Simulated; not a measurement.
**SnPt$_{3}$: stiffness from a series of strains**

```yaml
crystal:
  lattice:
    - [4.00000, 0.00000, 0.00000]
    - [0.00000, 4.00000, 0.00000]
    - [0.00000, 0.00000, 4.00000]
  atoms:
    - { symbol: Sn, position: [0.00000, 0.00000, 0.00000] }
    - { symbol: Pt, position: [0.00000, 0.50000, 0.50000] }
    - { symbol: Pt, position: [0.50000, 0.00000, 0.50000] }
    - { symbol: Pt, position: [0.50000, 0.50000, 0.00000] }
```

Atoms are numbered in the order listed.

The cell comes from COD entry 1523555, which wasn't checked; take it as a given geometry.

No spin–orbit coupling, which matters for the heavy atoms here.

Level of theory: DFT, LDA, all-electron LAPW, scalar-relativistic.

Settings: a Γ-centred 8×8×8 k mesh, Fermi–Dirac smearing of 0.05 eV, basis error target 0.5 meV/atom, no spin polarisation.

The strain is applied along the Cartesian axes of the cell as listed (the other components stay zero). Fractional coordinates are held (clamped ions).

σ is the change of stress from the unstrained cell, whose pressure is -3.59 GPa (positive in compression); in σ tension is positive, so slopes are stress–strain coefficients at that pressure. In a metal the k mesh adds noise.

Only quantities that a quadratic follows smoothly over the whole series are listed; rougher ones are left out.

| εzz | σzz (GPa) | σxx (GPa) |
| --- | --- | --- |
| -0.0200 | -6.43 | -4.08 |
| -0.0100 | -3.13 | -1.95 |
| 0.0000 | 0.00 | 0.00 |
| 0.0200 | 5.69 | 3.43 |

(1) Fit the series and read off the stiffness at zero strain.

(2) One run, at εzz = 0.0100, is withheld. Predict its row.

Answers

(1) Least-squares fits y = p0 + p1 x + p2 x² to the rows give σzz (GPa): p1 = 303, p2 = -920; σxx (GPa): p1 = 188, p2 = -820. So C11 = 303 GPa and C12 = 188 GPa, which gives B = (C11 + 2 C12)/3 = 226 GPa.

(2) The fits give 2.94, 1.80; the run gave 2.95, 1.78.

Timing: 5 timed runs behind this (inputs of 4 atoms) took 2.9 to 3.9 min of wall time each (median 3.6 min), on one thread of Arm Neoverse V1 or Arm Neoverse V2. Launch command: `dft run input.yaml --threads 1 --pin off --max-ram 4096MiB --backend cpu --events-out ev --progress --plain --runs-dir out`. The hosts were shared, and the program was a development build.
